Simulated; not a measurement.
Ba2LaTaO6:
```yaml
crystal:
  lattice:
    - [5.26655, 3.04725, 0.00000]
    - [-5.26655, 3.04725, 0.00000]
    - [-3.55190, 0.00000, 5.04354]
  atoms:
    - { symbol: Ba, position: [0.24787, 0.75213, 0.74119] }
    - { symbol: Ba, position: [0.75213, 0.24787, 0.25881] }
    - { symbol: La, position: [0.00000, 0.00000, 0.00000] }
    - { symbol: Ta, position: [0.50000, 0.50000, 0.50000] }
    - { symbol: O, position: [0.69167, 0.77036, 0.68546] }
    - { symbol: O, position: [0.30833, 0.22964, 0.31454] }
    - { symbol: O, position: [0.77036, 0.69167, 0.31454] }
    - { symbol: O, position: [0.22964, 0.30833, 0.68546] }
    - { symbol: O, position: [0.27380, 0.72620, 0.20234] }
    - { symbol: O, position: [0.72620, 0.27380, 0.79766] }
```

Relaxed with r²SCAN.

Q: Give charges and volumes of the independent atoms from Bader basins, r²SCAN in a plane-wave PAW code.

A: 

```
atom  Bader charge (e)  Bader volume (Å³)
----  ----------------  -----------------
Ba1              +1.58               23.7
La3              +2.10               17.8
Ta4              +3.00                9.0
O5               -1.38               14.6
O9               -1.38               14.7
```

Space group C2/m. The workflow started from a Materials Project entry (that database holds measured and hypothetical structures alike); the Crystallography Open Database copy checked does not list it. Its standing as an ambient phase is unchecked. Symmetry was held in the r²SCAN relaxation; whether a distortion lowers the energy is not shown. The run is not spin-polarised. Spin–orbit coupling is left out wherever it is not named.

Potentials: the later of the program's two PAW sets.
